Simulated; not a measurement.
## Energy over volume and axial ratio for TiS2 (CdI2 type)

TiS₂ (CdI2 type)

```
TiS2
1.0
    3.41038     0.00000     0.00000
   -1.70519     2.95348     0.00000
    0.00000     0.00000     5.74177
Ti S
1 2
Direct
  0.00000   0.00000   0.00000
  0.33333   0.66667   0.24494
  0.66667   0.33333   0.75506
```

Grid over V/V₀ and (c/a)/(c/a)₀, subscript 0 meaning the relaxed cell; the conventional c axis lies along z; no internal relaxation.

All values below come from r2SCAN+rVV10 (plane waves to 500 eV, PAW, scalar-relativistic). k mesh 16×16×8 (Γ-centred), Fermi-Dirac smearing 0.05 eV. Energies are smeared free energies. Compression counts positive. As the atoms are clamped, bonds stretch with the cell, which overstates energies and stresses. As the smearing reaches across the gap at some points, the response to shear is sensitive to the k mesh, so small differences along c/a are uncertain. The PAW data are the program's earlier set. TiS2 is run without spin polarisation. TiS2 was relaxed with its symmetry unable to fall. ΔE is measured from the relaxed starting cell.

ΔE (kJ/mol of atoms), with V/V₀ across and (c/a)/(c/a)₀ down:

```
(c/a)/(c/a)₀ \ V/V₀  0.920  0.947  0.973  1.000  1.027  1.053  1.080
-------------------  -----  -----  -----  -----  -----  -----  -----
0.920                  6.4    4.0    2.7    2.4    2.9    4.2    6.2
0.947                  5.2    2.8    1.4    1.1    1.6    2.8    4.7
0.973                  4.6    2.1    0.7    0.3    0.7    1.9    3.8
1.000                  4.5    1.9    0.5    0.0    0.4    1.6    3.4
1.027                  4.8    2.2    0.7    0.3    0.6    1.8    3.6
1.053                  5.6    3.0    1.5    1.0    1.4    2.5    4.3
1.080                  6.9    4.3    2.8    2.3    2.6    3.7    5.5
```

P (GPa), with V/V₀ across and (c/a)/(c/a)₀ down:

```csv
(c/a)/(c/a)₀ \ V/V₀,0.920,0.947,0.973,1.000,1.027,1.053,1.080
0.920,9.8,5.9,2.5,-0.4,-3.0,-5.3,-7.3
0.947,10.0,6.1,2.7,-0.3,-2.9,-5.1,-7.1
0.973,10.2,6.3,2.9,-0.1,-2.7,-5.0,-7.0
1.000,10.3,6.4,3.0,0.0,-2.6,-4.9,-6.9
1.027,10.4,6.5,3.1,0.1,-2.5,-4.8,-6.8
1.053,10.5,6.6,3.2,0.2,-2.5,-4.8,-6.8
1.080,10.5,6.6,3.2,0.2,-2.4,-4.7,-6.7
```

Summary:

| Property | Value |
|---|---|
| Modulus against c/a change at fixed volume, (3/4V)·∂²E/∂(ln c/a)² (fit, atoms clamped) | 47 GPa, an upper bound as the atoms could relax |
| Lowest place on the grid | V/V₀ = 1.000, (c/a)/(c/a)₀ = 1.000 (0 meV/atom) |
| Highest place on the grid | V/V₀ = 0.920, (c/a)/(c/a)₀ = 1.080 (72 meV/atom) |

The 49 points together took very roughly 8 core-minutes.

(A scan under strain: stresses follow from slopes of the energy per volume, elastic moduli from its curvatures.)
